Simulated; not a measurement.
Question: Monolayer NbAs4Ge2 (MA2Z4 (prismatic core, outer Z over the empty site)-type, P-6m2 in the vacuum cell, 7 atoms) is relaxed with the unnamed program at the PBE level (PAW). What in-plane lattice and thickness result?

Answer: a = 3.764 Å; 10.19 Å between the outermost nuclei.

Electronic character: metallic. Work function: 4.96 eV. Gap with spin–orbit coupling: none.

The layer was typed in or built on a layer type; whether it exists free-standing was not checked. The PBE relaxation kept the symmetry of its start; its stability against distortions is not shown here. The workflow began spin-polarised and lost its moments. The cell computed holds one magnetic atom, so no antiferromagnetic order was within reach. Scalar-relativistic: spin–orbit coupling is off unless named, which matters more the heavier the elements.

Potentials: the later of the program's two PAW sets.
